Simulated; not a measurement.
## PC2: a first pass over candidate cells

The calculation used DFT PBE, scalar-relativistic, plane waves, PAW. Each cell gets a short relaxation within its symmetry: 420 eV, a coarse mesh through Γ, smearing of 0.2 eV, at most 16 steps to 0.08 eV/Å and 0.8 GPa. No spin polarisation. Energies are free energies per atom, good to about 0.1 eV/atom between metallic cells, end volumes are rough, and groups of ends are read at 0.1 Å.

The candidates are structure types from databases with the species swapped and cells proposed by chemical analogy, with guessed sizes.

```
 #                    made from           sites  V start (Å³/atom)
 1          TbAu2 cell (I4/mmm)      P 2a; C 4e               14.4
 2        NbSe2 cell (P6_3/mmc)      P 2b; C 4f               14.9
 3            CuCl2 cell (C2/m)      P 2a; C 4i               14.3
 4             TaS2 cell (R-3m)      P 3a; C 6c               13.8
 5            TbO2 cell (Fm-3m)      P 4a; C 8c               12.3
 6           EuRh2 cell (Fd-3m)     P 8b; C 16c               14.6
 7           Cr2B cell (I4/mcm)      P 4a; C 8h               14.2
 8           NdS2 cell (P4/nmm)  P 2c; C 2c, 2a               13.1
 9              CO2 cell (Cmce)      P 4a; C 8f               20.3
10  proposed by analogy (P-3m1)  P 2d; C 2d, 2c               13.0
11   proposed by analogy (Immm)      P 4i; C 8l               14.2
12           MnB2 cell (P6/mmm)      P 1a; C 2d               12.9
13            VCl2 cell (P-3m1)      P 1a; C 2d               14.9
14             WS2 cell (P-6m2)      P 1a; C 2h               20.3
15         HgI2 cell (P4_2/nmc)      P 2b; C 4d               15.1
16          VS2 cell (P6_3/mmc)      P 2c; C 4f               13.8
17   proposed by analogy (R-3m)  P 6c; C 6c, 6c               13.1
18            Mg2Zn cell (Cmcm)      P 4c; C 8g               17.7
19   proposed by analogy (C2/m)      P 4i; C 8j               15.3
20            Mo2Rh cell (Fmmm)      P 4a; C 8i               14.1
21             P2Pd cell (C2/c)      P 4c; C 8f               14.0
22              W2C cell (Pnnm)      P 2a; C 4g               12.3
23            FeCl2 cell (C2/m)      P 2c; C 4i               14.7
24            PbBr2 cell (Cmce)      P 4b; C 8f               19.4
25        PrSi2 cell (I4_1/amd)      P 4a; C 8e               16.1
26          CdAs2 cell (I4_122)      P 4a; C 8f               16.2
```

**Question.** What does the screen give?

**Answer.** The lowest end has space group Immm (No. 71) and 17.3 Å³/atom; only candidate 11 reaches it. The lowest start before relaxing, candidate 11, is that one. 2 other ends lie within 0.1 eV/atom of it, so the top isn't resolved yet.

| # | E start (eV/atom) | E end (eV/atom) | end group | V end (Å³/atom) | finished | same end as |
| --- | --- | --- | --- | --- | --- | --- |
| 11 | 0.16 | 0.00 | Immm | 17.3 | yes | - |
| 19 | 0.32 | 0.08 | C2/m | 12.9 | yes | - |
| 17 | 1.06 | 0.10 | R-3m | 11.0 | yes | - |
| 10 | 0.65 | 0.18 | P-3m1 | 12.7 | yes | - |
| 12 | 2.85 | 0.25 | P6/mmm | 9.7 | stopped early | - |
| 21 | 2.01 | 0.32 | C2/c | 8.4 | yes | - |
| 22 | 1.93 | 0.39 | Pnnm | 8.2 | yes | - |
| 26 | 2.45 | 0.90 | I4_122 | 9.4 | yes | - |
| 23 | 2.30 | 1.13 | C2/m | 8.1 | stopped early | - |
| 9 | 5.63 | 1.23 | Cmce | 7.8 | stopped early | - |
| 3 | 2.25 | 1.40 | C2/m | 11.2 | stopped early | - |
| 7 | 3.28 | 1.44 | I4/mcm | 8.1 | yes | - |
| 25 | 3.30 | 1.47 | I4_1/amd | 8.3 | yes | - |
| 13 | 2.25 | 1.51 | P-3m1 | 8.4 | yes | - |
| 15 | 2.17 | 1.52 | P4_2/nmc | 10.4 | yes | - |
| 24 | 3.00 | 1.54 | Cmce | 8.9 | stopped early | - |
| 8 | 2.89 | 1.67 | P4/nmm | 9.5 | yes | - |
| 4 | 2.49 | 1.69 | R-3m | 10.8 | yes | - |
| 14 | 2.97 | 1.72 | P-6m2 | 20.7 | yes | - |
| 1 | 3.34 | 1.72 | I4/mmm | 12.2 | yes | - |
| 16 | 2.36 | 1.73 | P6_3/mmc | 12.1 | yes | - |
| 2 | 2.65 | 1.73 | P6_3/mmc | 12.3 | yes | - |
| 20 | 3.46 | 1.91 | I4/mmm | 13.6 | stopped early | - |
| 18 | 3.88 | 1.95 | Fmmm | 13.3 | yes | - |
| 5 | 2.38 | 1.99 | Fm-3m | 8.9 | yes | - |
| 6 | 3.50 | 2.94 | Fd-3m | 9.1 | yes | - |

Energies count from the lowest end; groups are read at 0.1 Å. Cells stopped early, at the step cap or the time limit, are upper bounds. Ends are matched loosely, so a merged end can be a slightly distorted copy, and ends listed apart can be strained forms of one structure.

No dispersion correction is applied, so the spacing and binding between layers, chains or molecules are poorly described (Immm, C2/m, R-3m, P-3m1), and this can change margins and order among such cells. The runs shown took about 8.5 CPU minutes on Intel(R) Xeon(R) Platinum 8488C (Sapphire Rapids), a shared host. Some candidate types were left out of the draw beforehand, so a known form may be missing.
